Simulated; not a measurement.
Theory: DFT PBE, scalar-relativistic, plane waves, PAW. All cells share a 420 eV cutoff and Γ-centred k meshes spaced about 0.3 Å⁻¹ or finer (0.25 for metals, 2π included). No spin polarisation.

A search for AlAs₅ relaxed 26 candidates briefly (structure types from databases with the species swapped, cells proposed by chemical analogy and random cells on Wyckoff sites, of up to 12 atoms) and refined the best few, then tested the leader with random kicks.

Energies over the elements count from the elements' standard structures at the same level, with no fitted energy shifts.

**Question.** What did the search find?

**Answer.** Space group P-3m1 (No. 164), trigonal, a = 3.873 Å, c = 22.139 Å. Around Al lie 3 As at 2.42 Å, 1 As at 2.69 Å and 3 Al at 2.85 Å; As on its first site has 3 As at 2.57 Å; As on its second site is surrounded by 3 As at 2.57 Å; As on its third site is surrounded by 3 Al at 2.42 Å and 1 Al at 2.69 Å; As on its fourth site has 3 As at 2.58 Å; 1 more site not described. It came from a cell proposed by chemical analogy (P-3m1). The next of the refined candidates lies 56 meV/atom higher. Its energy over the elements is −0.08 eV/atom, and it has no gap on the mesh. Its phonons weren't computed. With its atoms moved at random it came back. 1 candidate of the short list didn't finish refining.

```
CELL_PARAMETERS angstrom
3.87332 0.00000 0.00000
-1.93666 3.35439 0.00000
0.00000 0.00000 22.13942
ATOMIC_POSITIONS crystal
Al 0.33333 0.66667 0.03980
Al 0.66667 0.33333 0.96020
As 0.00000 0.00000 0.39185
As 0.33333 0.66667 0.44912
As 0.00000 0.00000 0.60815
As 0.66667 0.33333 0.55088
As 0.66667 0.33333 0.08173
As 0.33333 0.66667 0.23199
As 0.33333 0.66667 0.91827
As 0.66667 0.33333 0.76801
As 0.33333 0.66667 0.70981
As 0.66667 0.33333 0.29019
```

It is the lowest that this search found, not a proven ground state; larger cells weren't tried, and a mixture of other phases may lie lower. Weakly bound directions are ill-defined at this level, which has no dispersion term. The zero gap may come from the functional, which often closes small gaps, or the cell may be a true semimetal. The reference form of As is held partly by dispersion forces, which this level lacks. The runs of the search kept here took about 260 CPU minutes on AMD EPYC 7R43 64-Core Processor (Zen 3), a shared host. Some types were kept out of the candidates beforehand, so the set may lack a known form.
